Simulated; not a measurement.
# GaAs: computed property card

GaAs:
```xyz
4
Lattice="3.9887 0.0000 0.0000 -1.9944 3.4543 0.0000 0.0000 0.0000 6.5729" Properties=species:S:1:pos:R:3 pbc="T T T"
Ga     0.0000     2.3029     0.0000
Ga     1.9944     1.1514     3.2865
As     0.0000     2.3029     2.4583
As     1.9944     1.1514     5.7447
```

Space group P6_3mc (No. 186), wurtzite; conventional cell a = b = 3.989 Å, c = 6.573 Å, α = β = 90.00°, γ = 120.00°.

Method: PBEsol in a plane-wave PAW code. Structure relaxed to zero pressure with the same functional. Other levels are named where they apply.

**Cell and energy**

```yaml
volume_per_atom: 22.64 Å³
density: 5.30 g/cm³
Formation energy from the elements (no fitted shifts): -0.31 eV/atom
```

**Electronic structure**

```yaml
band_gap: 0.43 eV (direct)
valence_band_maximum: at Γ
conduction_band_minimum: at Γ
electron_effective_mass: 0.029 mₑ (isotropic)
Hole effective mass, band 1 of 2 at the edge: 0.86 along x, 0.81 along z (mₑ)
Hole effective mass, band 2 of 2 at the edge: 0.028 along x, 0.81 along z (mₑ)
Hole effective mass with spin–orbit coupling: 0.041, 0.041, 0.80 mₑ (principal values)
HSE06 gap on the PBEsol cell: 1.40 eV
Gap with spin–orbit coupling: 0.32 eV
```

**Mechanics**

```yaml
Bulk modulus (Birch–Murnaghan fit): 68.7 GPa
Pressure derivative B′: 4.8
Elastic constants (relaxed ions, GPa): C11 = 132, C12 = 44.8, C13 = 29.0, C33 = 154, C44 = 34.5
mechanical_stability: stable (all eigenvalues of C positive)
hill_bulk_and_shear_moduli: 69.2 and 42.6 GPa
Young's modulus: 106 GPa
Poisson's ratio: 0.24
debye_temperature_from_the_elastic_constants: 331 K
Piezoelectric stress constants (proper, relaxed ions, C/m²): e15 = e24 = 0.09, e31 = e32 = 0.07, e33 = -0.31
```

The first step of the workflow began from a Materials Project structure, measured or hypothetical; the Crystallography Open Database copy checked does not list it. It is not the phase usual at ambient conditions (space group No. 216). Symmetry was held in the PBEsol relaxation; whether a distortion lowers the energy is not shown. Signs of piezoelectric constants follow the polarity of the cell as given. The references are the lowest solids computed at this level, not always the standard phases. Scalar-relativistic: spin–orbit coupling is off unless named, which matters more the heavier the elements.

Potentials: the earlier of the program's two PAW sets. The files were generated under PBE; for other functionals the program regenerates the frozen cores, and for LDA and PBEsol the local potential too.
